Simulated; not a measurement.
## Polymorphs of NdP3

These are results of DFT PBE, scalar-relativistic, plane waves, PAW, and for the lanthanide a 4f-in-core norm-conserving potential, in the program, not measurements. All cells share a 660 eV cutoff and Γ-centred k meshes spaced at most about 0.3 Å⁻¹ (about 0.25 or finer for metals, 2π included). No spin polarisation.

The zero of energy is the elements' standard structures at the same level; no fitted shifts are applied. The references include black phosphorus.

Temperature and zero-point effects are left out. Only the structures computed here compete, so a lower one can exist. The reference form of P is held partly by dispersion forces, which this level lacks.

Invented guesses were relaxed alike, and ends that match in structure were merged. ΔE counts from the first row. Coordination counts P atoms around Nd (those within 1.25 times the shortest such distance or 1.15 times the sum of covalent radii, 1.27 where that leaves under three; a plus sign parts nearer from farther groups). The ends were matched against large subsets of the Crystallography Open Database and the Materials Project, so a missing match doesn't prove that a structure is unreported.

```csv
#,reached from,type and space group,atoms,Å³/atom,coordination,ΔE (meV/atom),gap on mesh (eV),in databases
1,EuBi3 type (Pm-3m),"Cu3Au (L1_2), Pm-3m (No. 221)",4,19.0,Nd 12,0,0.00,no match
2,PmB3 type (P6_3/mmc),"Ni3Sn (D0_19), P6_3/mmc (No. 194)",8,19.2,Nd 6+6,25,0.00,no match
3,random cell,Im-3m (No. 229),4,22.8,Nd 6,162,0.00,no match
4,LaCd3 type (Fm-3m),"BiF3 (D0_3), Fm-3m (No. 225)",4,19.8,Nd 8+6,301,0.00,no match
5,random cell,P6/mmm (No. 191),4,21.2,Nd 6,510,0.00,no match
6,random cell,"ReO3, Pm-3m (No. 221)",4,41.9,Nd 6,1350,0.00,no match
```

The lowest: Space group Pm-3m (No. 221), cubic, a = 4.238 Å. Nd is surrounded by 12 P at 3.00 Å; around P lie 4 Nd at 3.00 Å and 8 P at 3.00 Å. Its energy over the elements is −0.32 eV/atom. A negative formation energy is needed for stability but isn't enough: competing phases decide. An observed structure of this formula, if there is one, may be missing.

```cif
data_structure
_symmetry_space_group_name_H-M 'Pm-3m'
_symmetry_Int_Tables_number 221
_cell_length_a 4.2376
_cell_length_b 4.2376
_cell_length_c 4.2376
_cell_angle_alpha 90.000
_cell_angle_beta 90.000
_cell_angle_gamma 90.000
_cell_volume 76.09
loop_
_atom_site_label
_atom_site_type_symbol
_atom_site_symmetry_multiplicity
_atom_site_Wyckoff_symbol
_atom_site_fract_x
_atom_site_fract_y
_atom_site_fract_z
_atom_site_occupancy
Nd1 Nd 1 b 0.50000 0.50000 0.50000 1
P1 P 3 d 0.00000 0.00000 0.50000 1
```

The second: Space group P6_3/mmc (No. 194), hexagonal, a = 5.801 Å, c = 5.267 Å. Nd has 6 P at 2.91 Å and 6 P at 3.25 Å; P is surrounded by 2 P at 2.51 Å, 2 Nd at 2.91 Å, 4 P at 3.01 Å, 2 Nd at 3.25 Å and 2 P at 3.29 Å. Counting P atoms around Nd, the first has Nd 12 and the second has Nd 6+6. Cells relaxed within their symmetry can be saddle points. Some structure types and database cells were kept out of the candidates from the start, so a known form may be missing.

The lanthanide is trivalent by construction, without f bands, f moments or other valences. The reference runs of the other elements, and any phases without the lanthanide, used 420 eV, which shifts energies against them by under 10 meV/atom. The lanthanide's reference is the lowest of its hcp, dhcp and fcc cells.
